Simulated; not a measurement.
## Fields on a plane of hypothetical SnO2 (space group P4_2/nmc)

```yaml
crystal:
  lattice:
    - [3.55777, 0.00000, 0.00000]
    - [0.00000, 3.55777, 0.00000]
    - [0.00000, 0.00000, 5.40266]
  atoms:
    - { symbol: Sn, position: [0.00000, 0.00000, 0.00000] }
    - { symbol: Sn, position: [0.50000, 0.50000, 0.50000] }
    - { symbol: O, position: [0.00000, 0.50000, 0.18202] }
    - { symbol: O, position: [0.00000, 0.50000, 0.68202] }
    - { symbol: O, position: [0.50000, 0.00000, 0.31798] }
    - { symbol: O, position: [0.50000, 0.00000, 0.81798] }
```

The slice is a (001) plane (indices of the conventional cell) through the point (0.000, 0.500, 0.682) (fractional), spanned by u = [100] and v = [010] in vectors of this cell: u (3.56 Å) and v (3.56 Å, at 90° to u). It covers one period; positions are fractions (u, v).

Atoms on it: O at (0.00, 0.00). Other atoms lie within 1 Å of the plane.

These are PBEsol (plane waves to 420 eV, PAW, scalar-relativistic) values and carry that method's errors. k mesh 9×9×6. These are valence fields of a PAW run, semicore shells included where kept as valence: close to a nucleus they are smooth pseudo fields. SnO2 was placed on the given prototype; in this space group it isn't among the measured cells at hand, so it is a hypothetical phase, unless it forms under other conditions; the measured ambient cells at hand have space group No. 136. SnO2 was relaxed with its symmetry unable to fall.

```
|xxxxxx:           :xxxxx|
|xxxxxx-:         :-xxxxx|
|xxxxxx=-.       .-=xxxxx|
|xxxxx**=-.     .-=**xxxx|
|xxxx###*=-:...:-=*###xxx|
|x%%%@%%#*+==-==+*#%%@%%%|
|@@@@@@%%##*+++*##%%@@@@@|
|@@@@@@@@%##***##%@@@@@@@|
|@@@@@@@@%%#xxx#%%@@@@@@@|
|@@@@@@@@%%xxxxx%%@@@@@@@|
|@@@@@@@@%xxxxxxx%@@@@@@@|
|@@@@@@@@%xxxxxxx%@@@@@@@|
|@@@@@@@@%xxxxxxx%@@@@@@@|
|@@@@@@@@%%xxxxx%%@@@@@@@|
|@@@@@@@@%%#xxx#%%@@@@@@@|
|@@@@@@@@%##***##%@@@@@@@|
|@@@@@@%%##*+++*##%%@@@@@|
|x%%%@%%#*+==-==+*#%%@%%%|
|xxxx###*=-:...:-=*###xxx|
|xxxxx**=-.     .-=**xxxx|
|xxxxxx=-.       .-=xxxxx|
|xxxxxx-:         :-xxxxx|
|xxxxxx:           :xxxxx|
|xxxxxxx           xxxxxx|
```
Scale: ten equal steps from -1.00 (start of ' ') to 7.21 (end of '@'), in the order ' .:-=+*#%@'. Values: electrostatic potential energy of an electron, from the cell's mean, in eV. The map has 24 points along u (one character each, u = 0 at the left) and 24 along v (v = 0 in the bottom row). Points within 0.9 Å of a nucleus are blanked (x), as the pseudised field means little there. Values under -1 eV are set to -1. The zero, the cell's mean, hangs on the PAW cores.

```
|@@@@@@%%##++====------======------====++##%%@@@@|
|@@@@%%##**++==----------------------==++**##%%@@|
|%%%%##**++====----------------------====++**##%%|
|####**++++==----::::----------::::----==++++**##|
|++++++====--::::::::::------::::::::::--====++++|
|======----::::::::::----------::::::::::----====|
|----::::::....::::--------------::::....::::::--|
|::::..........::::----======----::::..........::|
|..............::----==========----::............|
|          ....::--====++++++====--::....        |
|          ..::::--==++++++++++==--::::..        |
|          ..::::--==++++++++++==--::::..        |
|          ..::::--==++++++++++==--::::..        |
|          ....::--====++++++====--::....        |
|..............::----==========----::............|
|::::..........::::----======----::::..........::|
|----::::::....::::--------------::::....::::::--|
|======----::::::::::----------::::::::::----====|
|++++++====--::::::::::------::::::::::--====++++|
|####**++++==----::::----------::::----==++++**##|
|%%%%##**++====----------------------====++**##%%|
|@@@@%%##**++==----------------------==++**##%%@@|
|@@@@@@%%##++====------======------====++##%%@@@@|
|@@@@@@%%##**====------======------====**##%%@@@@|
```
Scale: ten equal steps from -1.27 (start of ' ') to 0.88 (end of '@'), in the order ' .:-=+*#%@'. Values: log₁₀ of the valence density in e/Å³. The map has 24 points along u (two characters each, u = 0 at the left) and 24 along v (v = 0 in the bottom row). The scale is logarithmic, as a density can span decades between atoms and voids.
